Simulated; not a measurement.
NaCuSe:
Space group P4/nmm, origin choice 1 (No. 129); a = b = 4.053 Å, c = 6.824 Å, α = β = γ = 90.00°

```json
[
 {"atom": "Na", "site": "2c", "symmetry": "4mm", "x": "0.5000", "y": "0.0000", "z": "0.1620"},
 {"atom": "Cu", "site": "2b", "symmetry": "-4m2", "x": "0.5000", "y": "0.5000", "z": "0.5000"},
 {"atom": "Se", "site": "2c", "symmetry": "4mm", "x": "0.0000", "y": "0.5000", "z": "0.2772"}
]
```

Relaxed with the unnamed program at the r²SCAN level (PAW). Indices refer to the conventional cell of P4/nmm, a = b = 4.0529 Å, c = 6.8245 Å, α = β = γ = 90.00°.

**Question.** Simulate the powder diffraction pattern (Ag Kα, λ = 0.560885 Å; lines above 1 %) up to 2θ = 30°.

**Answer.** Simulated powder pattern, Ag Kα, λ = 0.560885 Å (kinematic, ideal powder, no thermal factors, no anomalous dispersion; the 30 strongest lines at most, above 1 %, up to 2θ = 30°):

```tsv
2θ (°)	d (Å)	I/Imax (%)	hkl
4.71	6.824	77	(001)
9.23	3.485	46	(101)
11.23	2.866	5.1	(110)
12.19	2.642	32	(111)
12.34	2.610	16	(102)
14.16	2.275	3.4	(003)
14.68	2.195	100	(112)
15.91	2.026	50	(200)
16.25	1.984	16	(103)
16.60	1.943	14	(201)
18.11	1.782	16	(113)
18.42	1.752	15	(211)
18.92	1.706	6.8	(004)
20.18	1.601	7.6	(212)
20.55	1.572	7.6	(104)
21.36	1.513	3.7	(203)
22.57	1.433	17	(220)
22.82	1.418	12	(213)
23.07	1.402	5.2	(221)
23.71	1.365	3.6	(005)
24.82	1.305	12	(204)
25.04	1.294	4.6	(105)
25.73	1.260	6.3	(311)
26.09	1.242	7.0	(214)
27.03	1.200	31	(312)
28.69	1.132	7.6	(205)
29.09	1.117	7.3	(313)
29.29	1.109	4.0	(321)
29.62	1.097	6.5	(224)
29.81	1.090	5.1	(215)
```

The first step of the workflow began from a Materials Project structure, measured or hypothetical; the Crystallography Open Database files this formula in space group No. 129, but the cells were not matched. Its standing as an ambient phase is unchecked. Symmetry was held in the r²SCAN relaxation; whether a distortion lowers the energy is not shown. No spin polarisation was allowed.

Potentials: the later of the program's two PAW sets.
